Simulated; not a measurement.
TeMo (CsCl type, Pm-3m) at seven volumes, PBEsol (plane waves, PAW), scaled uniformly. One row is withheld.

```
V (Å³/atom)  P (GPa)
-----------  -------
16.279         20.42
16.815         12.40
17.352          5.65
17.889          0.00
18.425         -4.79
18.962             ?
19.499        -12.32
```

### Question
Fit the shown pressures and predict the withheld one.

### Answer
P = (3/2)B₀(x^(7/2) − x^(5/2))[1 + (3/4)(B′ − 4)(x − 1)] with x = (V₀/V)^(2/3). Least squares on the six rows gives V₀ = 17.887 Å³/atom, B₀ = 174 GPa, B′ = 4.63. At V = 18.962, x = 0.9618 and P = -8.87 GPa. The run itself gave -8.88 GPa.

The start of the workflow was typed in or built on a structure type; neither database checked (COD, Materials Project) lists it. Its standing as an ambient phase is unchecked. The PBEsol relaxation kept the symmetry of its start; of distortions, only those at the zone centre were tested. No spin polarisation was allowed. Its formation energy is positive at this level, so the cell may be metastable or incomplete. Spin–orbit coupling is left out wherever it is not named.

Potentials: the earlier of the program's two PAW sets. The files were generated under PBE; for other functionals the program regenerates the frozen cores, and for LDA and PBEsol the local potential too.
